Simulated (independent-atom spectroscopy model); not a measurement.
Simulated ion backscattering from a thin film (Rutherford cross sections with L'Ecuyer screening, mean atomic weights, no energy loss or resonances); ideal resolution, and atoms about as light as the ion give no peak. Conditions: 1 MeV ⁴He ions, scattering angle 170°.

Task: Which composition gives this spectrum?

```
energy (keV)  relative intensity
         553                12.1
         752               100.0
         909                84.6
```

In this model the signal per atom, relative to the largest, is 0.0359 for the peak at 553, 0.148 for the peak at 752, 1.00 for the peak at 909.

A. ErAl₁₀Fe₂
B. ErAl₄Fe₈
C. Er₂AlFe₃
D. ErAl₇Fe₅

Result: B. Assignments: 553 Al, 752 Fe, 909 Er. Intensity over signal per atom gives Al 12.1/0.0359 ≈ 340, Fe 100.0/0.148 ≈ 680, Er 84.6/1.00 ≈ 85, in the ratio 4 : 8 : 1.
